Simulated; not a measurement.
A run. Input:

Input:
```yaml
crystal:
  lattice:
    - [0.0, 4.1291, 4.5449]
    - [2.4346, 0.0, 4.5449]
    - [2.4346, 4.1291, 0.0]
  atoms:
    - { symbol: Al, position: [0.07906, 0.42094, 0.07906] }
    - { symbol: Al, position: [0.42094, 0.07906, 0.42094] }
    - { symbol: Al, position: [0.17094, 0.82906, 0.17094] }
    - { symbol: Al, position: [0.82906, 0.17094, 0.82906] }
    - { symbol: W, position: [0.75, 0.75, 0.75] }
    - { symbol: W, position: [0.5, 0.5, 0.5] }
kpoints:
  mp_grid: { grid: [9, 9, 9] }
basis: { xc_grid: 2 }
hamiltonian:
  xc: pbe
  pseudopotentials: { kind: paw }
scf:
  occupations: { method: gaussian, width: 0.1 }
relax:
  f_tol: 0.02
  max_steps: 150
  cell: {}
output: { eigenvalues: true }
```

Output (shortened):

```
Pseudopotential: Al, paw, valence charge 3
Pseudopotential: W, paw, valence charge 14
Functional definition: PBE
Crystal: 6 atoms, lattice volume = 91.377 Å³
Basis set: ecut = 420 eV, 1771 PW (Γ), exchange–correlation on 90×72×72 points (8 copies of the dense FFT grid, shifted against one another)
Bands: 26, of which v1, the nominal top of the filled ones, is band 20 counted from 1 (19 counted from 0)
Symmetry: 8 space group operations
Space group: Fddd (ITA 70), of the structure as read, at distance tolerance 4.5e-5 Å
k-points: 125 of 729
SCF 1 converged in 6 iterations: F = -22919.945415 eV  dr2 = 5.05e-9
relax step   1: F+E_penalty+E_count = -22919.94541455 eV  Δ(F+E_penalty+E_count) = +0.000e0 eV  max|allowed force component| = 3.779e-1 eV/Å  Δτ_max = 0.0000 Å  P = +2.216 GPa  Ω = 91.377 Å³  (6 SCF iters, dr2 threshold 1.00e-7 eV, accepted)
Crystal: 6 atoms, lattice volume = 93.773 Å³
Basis set: ecut = 420 eV, 1845 PW (Γ), exchange–correlation on 90×72×72 points (8 copies of the dense FFT grid, shifted against one another)
SCF 2 converged in 6 iterations: F = -22920.004676 eV  dr2 = 1.95e-9
relax step   2: F+E_penalty+E_count = -22920.00467624 eV  Δ(F+E_penalty+E_count) = -5.926e-2 eV  max|allowed force component| = 3.483e-2 eV/Å  Δτ_max = 0.0333 Å  P = -1.550 GPa  Ω = 93.773 Å³  energy of the carried Pulay correction = -9.956e-4 eV  (6 SCF …
Crystal: 6 atoms, lattice volume = 92.776 Å³
Basis set: ecut = 420 eV, 1811 PW (Γ), exchange–correlation on 90×72×72 points (8 copies of the dense FFT grid, shifted against one another)
SCF 3 converged in 6 iterations: F = -22920.030077 eV  dr2 = 4.81e-10
relax step   3: F+E_penalty+E_count = -22920.03007749 eV  Δ(F+E_penalty+E_count) = -2.540e-2 eV  max|allowed force component| = 3.449e-2 eV/Å  Δτ_max = 0.0042 Å  P = -0.217 GPa  Ω = 92.776 Å³  energy of the carried Pulay correction = -5.843e-4 eV  (6 SCF …
Crystal: 6 atoms, lattice volume = 92.443 Å³
Basis set: ecut = 420 eV, 1795 PW (Γ), exchange–correlation on 90×72×72 points (8 copies of the dense FFT grid, shifted against one another)
SCF 4 converged in 6 iterations: F = -22920.030412 eV  dr2 = 1.20e-11
relax step   4: F+E_penalty+E_count = -22920.03041155 eV  Δ(F+E_penalty+E_count) = -3.341e-4 eV  max|allowed force component| = 7.655e-3 eV/Å  Δτ_max = 0.0035 Å  P = +0.327 GPa  Ω = 92.443 Å³  energy of the carried Pulay correction = -4.462e-4 eV  (6 SCF …
Crystal: 6 atoms, lattice volume = 92.593 Å³
SCF 5 converged in 6 iterations: F = -22920.030626 eV  dr2 = 8.53e-13
relax step   5: F+E_penalty+E_count = -22920.03062588 eV  Δ(F+E_penalty+E_count) = -2.143e-4 eV  max|allowed force component| = 7.861e-3 eV/Å  Δτ_max = 0.0002 Å  P = +0.059 GPa  Ω = 92.593 Å³  energy of the carried Pulay correction = -5.085e-4 eV  (6 SCF …
Crystal: 6 atoms, lattice volume = 92.623 Å³
SCF 6 converged in 6 iterations: F = -22920.030634 eV  dr2 = 7.74e-13
relax step   6: F+E_penalty+E_count = -22920.03063352 eV  Δ(F+E_penalty+E_count) = -7.639e-6 eV  max|allowed force component| = 3.336e-4 eV/Å  Δτ_max = 0.0009 Å  P = -0.007 GPa  Ω = 92.623 Å³  energy of the carried Pulay correction = -5.211e-4 eV  (6 SCF …
Crystal: 6 atoms, lattice volume = 92.623 Å³
SCF 7 converged in 8 iterations: F = -22920.031406 eV  dr2 = 5.36e-17
relax step   7: F+E_penalty+E_count = -22920.03140623 eV  Δ(F+E_penalty+E_count) = -7.727e-4 eV  max|allowed force component| = 3.674e-4 eV/Å  Δτ_max = 0.0000 Å  P = +0.004 GPa  Ω = 92.623 Å³  stress off target by 2.65e-2 GPa  SCF on the basis re-selected at …
SCF converged after 8 iterations
Stability not checked: this state was not tested for a lower state beside it, because too few of the mixer's solves of this state at the end of the SCF gave a …
Free energy (F): -22920.031406 eV
Harris-Foulkes:  -22920.031406 eV  (|F-HF|=0.00e0)
Internal energy: -22920.018448 eV  (E = F + TS)
E sigma→0 (E₀):  -22920.024927 eV
Entropy (-TS):   -0.012958 eV (-2.160 meV/atom)
Fermi energy:    12.527642 eV
--- Per-component energies (eV) ---
  E_band       = -316.469488
  E_kinetic    = 994.918936
  E_local      = -2232.442003  (includes V_loc(G=0)·N_el)
  E_nonlocal   = 44.468682
  E_hartree    = 868.892606
  E_xc         = -693.916049
  E_vxc        = -594.815636  (∫ρ·V_xc dr)
  E_paw        = -18995.935519  (= ΣΔE_a)
  E_vpaw       = -266.384548  (= ΣTr[D̂ρ^β])
  E_aug_tail   = -0.000130  (compensation charges beyond the density's cutoff)
  E_ewald      = -2906.004970
  E_smearing   = -0.012958  (= −TS)
  E_closure    = 0.000000  (closes the sum)
  Σ components = -22920.031406   (vs F -22920.031406, Δ=0.00e0)
--- Forces (eV/Å), atoms counted from 1 ---
  atom   1  Al     0.00000000    -0.00036737     0.00000000
  atom   2  Al     0.00000000     0.00036737     0.00000000
  atom   3  Al     0.00000000     0.00036737     0.00000000
  atom   4  Al     0.00000000    -0.00036737     0.00000000
  atom   5  W      0.00000000     0.00000000     0.00000000
  atom   6  W      0.00000000     0.00000000     0.00000000
  max |Σ_I F_I| component: 6.94e-18 eV/Å
--- Stress (GPa, compression-positive) ---
        0.009957       0.000000       0.000000
        0.000000       0.026530       0.000000
        0.000000       0.000000      -0.024347
  P = ⅓ Tr σ = 0.0040 GPa (0.040 kbar)
--- Band table (eV; the first three rows and the last of 125) ---
  k-point 0: bands = ["-60.7356", "-60.7262", "-25.0911", "-25.0625", "-24.9747", "-24.9655", "-24.9255", "-24.9084", "2.4059", "7.5087", "8.9908", "9.1400", "9.7293", "9.8772", "10.2648", "10.6650", "10.7426", "10.8734", "11.8212", "12.0790", "13.0528", …
  k-point 1: bands = ["-60.7354", "-60.7264", "-25.0900", "-25.0620", "-24.9776", "-24.9668", "-24.9234", "-24.9086", "2.5499", "7.4999", "8.5326", "9.0437", "9.3088", "10.3579", "10.5940", "10.6297", "10.8065", "10.9765", "11.7166", "12.0470", "12.6387", …
  k-point 2: bands = ["-60.7348", "-60.7270", "-25.0879", "-25.0593", "-24.9886", "-24.9663", "-24.9194", "-24.9088", "2.9747", "7.3964", "7.7377", "8.8264", "9.2209", "9.9407", "10.3487", "10.8800", "11.2611", "11.5132", "11.7580", "12.1259", "12.3014", …
  k-point 124: bands = ["-60.7310", "-60.7307", "-25.0455", "-25.0400", "-25.0212", "-25.0159", "-24.9053", "-24.9051", "4.5197", "4.5219", "8.0138", "8.4008", "9.8134", "10.1308", "10.5994", "10.7440", "11.4142", "11.4376", "11.9216", "12.0331", "13.2901", …
--- Relaxed structure (6 steps of the walk, 6 accepted, 1 SCFs on fresh bases) ---
  F+E_penalty+E_count = -22920.03140623 eV   max|allowed force component| = 3.674e-4 eV/Å   (the final SCF, on the basis selected at the relaxed cell)
  cell:  # Å, volume = 92.6234 Å³
    - [0.0, 4.173544183731672, 4.474894550867248]
    - [2.4797213374130984, 0.0, 4.474894550867248]
    - [2.4797213374130984, 4.173544183731672, 0.0]
  atoms:
    - { symbol: Al, position: [0.08308662124656829, 0.41691337875343165, 0.08308662124656821] }
    - { symbol: Al, position: [0.4169133787534317, 0.08308662124656821, 0.4169133787534316] }
    - { symbol: Al, position: [0.16691337875343176, 0.8330866212465682, 0.16691337875343176] }
    - { symbol: Al, position: [0.8330866212465683, 0.1669133787534316, 0.8330866212465682] }
    - { symbol: W, position: [0.7499999999999998, 0.75, 0.7500000000000001] }
    - { symbol: W, position: [0.5, 0.4999999999999999, 0.5] }
```

Cost: very roughly 110 core-seconds on shared cores.

The start of the workflow was typed in or built on a structure type; neither database checked (COD, Materials Project) lists it. Whether it is the stable phase at ambient conditions was not checked. Symmetry was held in the PBE relaxation; its stability against distortions is not shown here. No spin polarisation was allowed. Scalar-relativistic: spin–orbit coupling is off unless named, which matters more the heavier the elements.

Potentials: the later of the program's two PAW sets.

The program is a plane-wave DFT code.
